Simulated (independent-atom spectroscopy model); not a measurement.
CsMnP₆O₁₈: ion backscattering

Material: CsMnP₆O₁₈, density 2.594 g/cm³ (from a DFT-relaxed cell). Calculated for a thin film: kinematic factor at the mean atomic weight, Rutherford cross section in the laboratory frame with L'Ecuyer screening, area = atoms × cross section. Energy loss, isotope splitting and nuclear resonances are left out, resolution is ideal, and atoms about as light as the ion give no peak.

Conditions: 2 MeV ⁴He ions, scattering angle 170°.

```
energy (keV)  assignment  relative intensity  kinematic factor  cross section (b/sr)
         725           O                33.9            0.3625                0.0741
        1194           P                43.6            0.5970                 0.286
        1497          Mn                20.6            0.7485                 0.811
        1775          Cs               100.0            0.8873                  3.93
```

Q: How do the shares of the listed intensity compare with the atomic fractions?

A: Cs: 50.5 % of the intensity, 3.8 % of the atoms; P: 22.0 % of the intensity, 23.1 % of the atoms; O: 17.1 % of the intensity, 69.2 % of the atoms; Mn: 10.4 % of the intensity, 3.8 % of the atoms. The Rutherford cross section grows roughly as Z².
